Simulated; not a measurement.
BP:
Space group P6₄22 (No. 181); a = 3.276 Å, b = 3.276 Å, c = 7.005 Å, α = 90.00°, β = 90.00°, γ = 120.00°

```csv
atom,site,symmetry,x,y,z
B,3c,222,0.5000,0.0000,0.0000
P,3d,222,0.5000,0.0000,0.5000
```

Relaxed at zero pressure with r²SCAN (plane waves, PAW).

Problem. The volume is lowered by 3 % and shape and atoms relax at that volume. What pressure results, and how do the axes share the change?

Solution. 5.7 GPa; a -1.0 %, b -1.0 %, c -1.1 %; the energy rises by 6 meV/atom.

Problem. The gap sampled on the k-mesh is 0.23 eV before. And after?

Solution. 0.11 eV.

Problem. Give the new structure.

Solution. 
Space group P6₄22 (No. 181); a = 3.2442 Å, b = 3.2442 Å, c = 6.9306 Å, α = 90.00°, β = 90.00°, γ = 120.00°

| atom | site | symmetry | x | y | z |
|---|---|---|---|---|---|
| B | 3c | 222 | 0.5000 | 0.0000 | 0.0000 |
| P | 3d | 222 | 0.5000 | 0.0000 | 0.5000 |

The phase is kept; no other phase was compared at this pressure.

Space group P6_422. The start of the workflow was typed in or built on a structure type; neither database checked (COD, Materials Project) lists it. It is not the phase usual at ambient conditions (space group No. 216). The cell was relaxed with r²SCAN under the symmetry of its start; whether a distortion lowers the energy is not shown.

Potentials: the later of the program's two PAW sets.
